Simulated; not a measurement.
HfO2 (fluorite), relaxed with LDA (plane waves, PAW): a = 5.0018 Å, b = 5.0018 Å, c = 5.0018 Å, α = 90.00°, β = 90.00°, γ = 90.00°.

gap (eV): 3.66
ΔH_f (eV/atom): -3.61
B₀ by P(V) fit (GPa): 282
K_Hill (GPa): 282
G_Hill (GPa): 123
ε∞: 5.40
ε0: 34.8
highest Γ mode, no LO–TO term (cm⁻¹): 596
electron conductivity mass (mₑ): 0.78
Θ_D (K): 506

Q: The same phase is relaxed and computed with r²SCAN in the same code. What are the cell and these values now?

A: a = 5.059 Å, b = 5.059 Å, c = 5.059 Å, α = 90.00°, β = 90.00°, γ = 90.00°.

- gap (eV) = 4.30
- ΔH_f (eV/atom) = -3.69
- B₀ by P(V) fit (GPa) = 271
- K_Hill (GPa) = 271
- G_Hill (GPa) = 123
- ε∞ = 4.91
- ε0 = 35.0
- highest Γ mode, no LO–TO term (cm⁻¹) = 593
- electron conductivity mass (mₑ) = 0.86
- Θ_D (K) = 508

Not the usual ambient phase: HfO2, fluorite. Unstable at this level: HfO2, fluorite with LDA; HfO2, fluorite with r²SCAN. All cells were relaxed under the symmetry of their starts (and spin orders); stability against distortions was not tested throughout. Rows with no word on spin ran without spin polarisation. Scalar-relativistic: spin–orbit coupling is off unless named, which matters more the heavier the elements.

Potentials: the earlier of the program's two PAW sets. The files were generated under PBE; for other functionals the program regenerates the frozen cores, and for LDA and PBEsol the local potential too.

The program is a plane-wave DFT code.

Formation energies count from the lowest solids of the elements computed at the same level, not from gases.
